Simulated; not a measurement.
NbP (I4_1md), relaxed with LDA (plane waves, PAW): a = 3.3036 Å, b = 3.3036 Å, c = 11.2293 Å, α = 90.00°, β = 90.00°, γ = 90.00°.

```
Quantity              Result
--------------------  ------
ΔH_f (eV/atom)         -1.12
B₀ by P(V) fit (GPa)     208
```

Task: The same phase is relaxed and computed with PBE in the same code. What are the cell and these values now?

Result: a = b = 3.347 Å, c = 11.427 Å, α = β = γ = 90.00°.

* **ΔH_f (eV/atom)**: -1.04
* **B₀ by P(V) fit (GPa)**: 186

All cells were relaxed under the symmetry of their starts (and spin orders); stability against distortions was not tested throughout. Rows with no word on spin ran without spin polarisation. Spin–orbit coupling is left out wherever it is not named.

Potentials: the earlier of the program's two PAW sets. The files were generated under PBE; for other functionals the program regenerates the frozen cores, and for LDA and PBEsol the local potential too.

The program is a plane-wave DFT code.

Formation energies count from the lowest solids of the elements computed at the same level, not from gases.
